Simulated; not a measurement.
Pd (fcc (Cu type), space group No. 225) at seven volumes, PBE in a plane-wave PAW code, scaled uniformly. One row is withheld.

```json
[
 {"V (Å³/atom)": "13.945", "P (GPa)": "20.46"},
 {"V (Å³/atom)": "14.405", "P (GPa)": "12.24"},
 {"V (Å³/atom)": "14.864", "P (GPa)": "5.49"},
 {"V (Å³/atom)": "15.324", "P (GPa)": "0.00"},
 {"V (Å³/atom)": "15.784", "P (GPa)": "?"},
 {"V (Å³/atom)": "16.243", "P (GPa)": "-8.20"},
 {"V (Å³/atom)": "16.703", "P (GPa)": "-11.23"}
]
```

Q: Fit the shown pressures and predict the withheld one.

A: P = (3/2)B₀(x^(7/2) − x^(5/2))[1 + (3/4)(B′ − 4)(x − 1)] with x = (V₀/V)^(2/3). Least squares on the six rows gives V₀ = 15.323 Å³/atom, B₀ = 166 GPa, B′ = 5.68. At V = 15.784, x = 0.9804 and P = -4.52 GPa. The run itself gave -4.50 GPa.

Space group Fm-3m (fcc (Cu type)). Symmetry was held in the PBE relaxation. Magnetic state: started ferromagnetic, the only order run, not a proven ground state. The moment vanishes at the two smallest volumes and grows from 0.10 μB at 14.864 Å³/atom to 0.34 μB at 16.703 Å³/atom. These moments belong to 0.1 eV Gaussian smearing on an 18×18×18 k-mesh. A run with 0.05 eV on a 14×14×14 mesh gave 0.46 μB at 15.376 Å³/atom, so neither their size nor the volume where they vanish is converged. Real palladium is paramagnetic; the weak ferromagnetism is PBE's. The cell computed holds one magnetic atom, so no antiferromagnetic order was within reach.

Potentials: the earlier of the program's two PAW sets.
